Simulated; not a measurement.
Si (diamond, space group No. 227) at seven volumes, r²SCAN+D4 (plane waves, PAW), scaled uniformly. One row is withheld.

```tsv
V (Å³/atom)	P (GPa)	gap on the k-mesh (eV)
18.201	11.31	0.58
18.802	6.94	0.65
19.402	3.20	0.71
20.002	0.00	0.77
20.602	-2.73	0.82
21.202	?	?
21.802	-6.97	0.91
```

Question: Fit the shown pressures and predict the withheld one.

Answer: P = (3/2)B₀(x^(7/2) − x^(5/2))[1 + (3/4)(B′ − 4)(x − 1)] with x = (V₀/V)^(2/3). Least squares on the six rows gives V₀ = 20.003 Å³/atom, B₀ = 97.7 GPa, B′ = 4.33. At V = 21.202, x = 0.9619 and P = -5.01 GPa. The run itself gave -5.04 GPa.

Question: Do the same for the gap.

Answer: A parabola in y = ln(V/V₀) gives E_g = 0.77 + (1.8)y + (-2)y² eV; at y = 0.0582 that is 0.87 eV. The run gave 0.87 eV.

Space group Fd-3m (diamond). Symmetry was held in the r²SCAN+D4 relaxation.

Potentials: the later of the program's two PAW sets.
